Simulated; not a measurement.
With the unnamed program at the LDA level (PAW), ZrGeS in the tetragonal phase (P4/nmm; Zr on 2c, Ge on 2a, S on 2c) relaxes to a = 3.576 Å, c = 7.930 Å. Against the elements it lies at -1.32 eV/atom, with no fitted shifts.

Electronic character: metallic (no gap).

An equation-of-state fit gives a bulk modulus of 139 GPa. The highest mode at Γ lies at 38.2 meV.

The first step of the workflow began from a Materials Project structure, measured or hypothetical; the Crystallography Open Database files this formula in space group No. 129, but the cells were not matched. Its standing as an ambient phase is unchecked. Symmetry was held in the LDA relaxation; whether a distortion lowers the energy is not shown. No spin polarisation was allowed. The references are the lowest solids computed at this level, not always the standard phases. Scalar-relativistic: spin–orbit coupling is off unless named, which matters more the heavier the elements.

Potentials: the later of the program's two PAW sets.
